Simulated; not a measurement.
LiTiSe2 in space group P-3m1 (No. 164; Se on 2d, Ti on 1a, Li on 1b) at seven volumes, the unnamed program at the PBE+D3(BJ) level (PAW), shape and atoms relaxed at each. One row is withheld.

```json
[
 {"V (Å³/atom)": "15.767", "P (GPa)": "7.44"},
 {"V (Å³/atom)": "16.287", "P (GPa)": "4.54"},
 {"V (Å³/atom)": "16.806", "P (GPa)": "2.07"},
 {"V (Å³/atom)": "17.326", "P (GPa)": "0.00"},
 {"V (Å³/atom)": "17.846", "P (GPa)": "-1.76"},
 {"V (Å³/atom)": "18.366", "P (GPa)": "-3.25"},
 {"V (Å³/atom)": "18.886", "P (GPa)": "?"}
]
```

Task: Fit the shown pressures and predict the withheld one.

Result: P = (3/2)B₀(x^(7/2) − x^(5/2))[1 + (3/4)(B′ − 4)(x − 1)] with x = (V₀/V)^(2/3). Least squares on the six rows gives V₀ = 17.326 Å³/atom, B₀ = 63.6 GPa, B′ = 4.56. At V = 18.886, x = 0.9441 and P = -4.51 GPa. The run itself gave -4.51 GPa.

The cell is a constructed one: a structure type filled with these elements; the Crystallography Open Database copy checked does not list it. Whether it is the stable phase at ambient conditions was not checked. The PBE+D3(BJ) relaxation kept the symmetry of its start; of distortions, only those at the zone centre were tested. No spin polarisation was allowed.

Potentials: the later of the program's two PAW sets.
